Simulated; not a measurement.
BaTiNOF:
```
CELL_PARAMETERS angstrom
      3.97670     0.00000     0.00000
      0.00000     4.02342     0.00000
      0.00000     0.00000     4.11244
ATOMIC_POSITIONS crystal
  Ba 0.50000 0.50000 0.50000
  Ti 0.00000 0.00000 0.00000
  N  0.50000 0.00000 0.00000
  F  0.00000 0.00000 0.50000
  O  0.00000 0.50000 0.00000
```

Relaxed with PBEsol.

Q: List the phonon frequencies at the special points (DFPT on a 3×3×3 q-mesh, Fourier-interpolated; PBEsol (plane waves, PAW)).

A: In cm⁻¹; no LO–TO term at Γ, as the run had none. Of these points only Γ lies on the 3×3×3 mesh. The others are interpolated without the long-range dipole term and are approximate; the small imaginary values at X, Z and U (51i, 42i, 33i) may come from the interpolation.

| q | frequencies |
|---|---|
| Γ | 462i 325i 316i 0 0 0 70 163 164 215 220 255 430 434 458 |
| X | 51i 73 103 115 143 177 247 249 321 355 367 410 413 554 837 |
| S | 72 90 99 159 210 212 245 251 315 354 357 401 446 502 806 |
| Y | 406i 243i 70 104 146 175 184 220 244 304 347 356 425 548 663 |
| Z | 445i 305i 42i 101 102 151 170 173 227 259 263 424 457 471 503 |
| U | 33i 55 103 109 154 164 233 298 344 358 404 424 433 492 802 |
| R | 80 104 120 136 149 157 295 333 333 342 380 409 434 472 799 |
| T | 406i 132i 45 103 122 123 261 289 303 339 356 357 413 455 640 |

Space group Pmmm. The start of the workflow was typed in or built on a structure type; neither database checked (COD, Materials Project) lists it. Whether it is the stable phase at ambient conditions was not checked. The cell was relaxed with PBEsol under the symmetry of its start. At this level the phase is dynamically unstable (imaginary phonons). The workflow began spin-polarised and lost its moments. Scalar-relativistic: spin–orbit coupling is off unless named, which matters more the heavier the elements.

Potentials: the earlier of the program's two PAW sets. The files were generated under PBE; for other functionals the program regenerates the frozen cores, and for LDA and PBEsol the local potential too.
